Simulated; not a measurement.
InP and its competing phases

Level of theory: DFT PBE, scalar-relativistic, plane waves, PAW. Settings: cutoff 420 eV, Γ-centred meshes spaced at most about 0.3 Å⁻¹, and about 0.25 Å⁻¹ or finer for metals (2π included), Gaussian smearing. No spin polarisation.

Energies over the elements count from the elements' standard structures at the same level, with no fitted energy shifts. The references include black phosphorus.

Temperature and zero-point effects are left out. The reference form of P is held partly by dispersion forces, which this level lacks.

The competitors are the elements and 2 reference phases of this chemical system (from databases or known types: InP, InP3), relaxed at the same level; other known phases may be missing.

The candidate was reached from: random cell.

```cif
data_structure
_symmetry_space_group_name_H-M 'P 1'
_symmetry_Int_Tables_number 1
_cell_length_a 2.9527
_cell_length_b 2.9527
_cell_length_c 5.5525
_cell_angle_alpha 90.000
_cell_angle_beta 90.000
_cell_angle_gamma 120.000
_cell_volume 41.92
loop_
_atom_site_label
_atom_site_type_symbol
_atom_site_fract_x
_atom_site_fract_y
_atom_site_fract_z
_atom_site_occupancy
In1 In 0.00000 0.00000 0.50000 1
P1 P 0.00000 0.00000 0.00000 1
```

Question: Is it stable, and against what?

Answer: Not the lowest form: another structure of the same formula lies lower. Its formation energy is 0.403 eV/atom. The lowest competing phase at this composition is this:

```csv
phase,space group,source,share of atoms,ΔE_f (eV/atom)
InP,F-43m (No. 216),Materials Project,1.0000,-0.245
```

The candidate lies 0.65 eV/atom above this phase. The candidate matches no cell in the subsets of the Crystallography Open Database and the Materials Project at hand. A phase this far over the hull is unlikely to be made.
